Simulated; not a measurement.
HfSiO4 (zircon type, space group I4_1/amd)

```
CELL_PARAMETERS angstrom
     -3.32322     3.32322     3.00729
      3.32322    -3.32322     3.00729
      3.32322     3.32322    -3.00729
ATOMIC_POSITIONS crystal
  O  0.13473 0.31891 0.81582
  O  0.61527 0.93109 0.68418
  O  0.24691 0.93109 0.31582
  O  0.50309 0.31891 0.18418
  O  0.68109 0.86527 0.18418
  O  0.06891 0.75309 0.68418
  O  0.06891 0.38473 0.31582
  O  0.68109 0.49691 0.81582
  Si 0.50000 0.50000 0.00000
  Si 0.25000 0.75000 0.50000
  Hf 0.75000 0.25000 0.50000
  Hf 0.00000 0.00000 0.00000
```

Equation-of-state scan: isotropic scaling of the cell above, V₀ being its volume. The atoms relax within the cell's symmetry.

All values below come from PBE (plane waves to 420 eV, PAW, scalar-relativistic). k mesh 6×6×6 (Γ-centred), Fermi-Dirac smearing 0.05 eV. Energies are smeared free energies. Compression counts positive. With the shape held, the modulus is that of even scaling; a crystal free to change shape is softer. HfSiO4 is run without spin polarisation. HfSiO4 was relaxed with its symmetry unable to fall. Relaxed HfSiO4 has the space group of a phase filed in the COD or a table of measured cells, and wasn't matched to it further. Spin-orbit coupling is left out, though Hf is heavy. The PAW data are the program's earlier set. The zero of ΔE is the relaxed starting cell.

| V (Å³/atom) | ΔE (meV/atom) |
|---|---|
| 10.406 | 30.1 |
| 10.517 | 20.5 |
| 10.628 | 12.9 |
| 10.739 | 7.1 |
| 10.849 | 3.1 |
| 10.960 | 0.8 |
| 11.071 | 0.0 |
| 11.181 | 0.7 |
| 11.292 | 2.9 |
| 11.403 | 6.3 |
| 11.513 | 11.1 |
| 11.624 | withheld |
| 11.735 | 24.1 |

Task: Fit a third-order Birch-Murnaghan form (E₀, V₀, B₀, B₀′ free) to the given rows and predict ΔE at V = 11.624.

Result: Least squares on the 12 given rows: ΔE = E₀ + (9V₀B₀/16)·y²·[2 + (B₀′ − 4)y], y = (V₀/V)^(2/3) − 1, with V₀ = 11.071 Å³/atom, B₀ = 215.7 GPa (160.2 GPa = 1 eV/Å³; the term in eV is multiplied by 1000), B₀′ = 4.41, E₀ = 0.01 meV/atom; root-mean-square residual 0.03 meV/atom. At 11.624 the fit gives 17.0 meV/atom; the calculation gives 17.0 meV/atom, the same to the digits shown. For the pressure the fit gives -9.4 GPa against the computed -9.4 GPa.

(A scan under strain: stresses follow from slopes of the energy per volume, elastic moduli from its curvatures.)
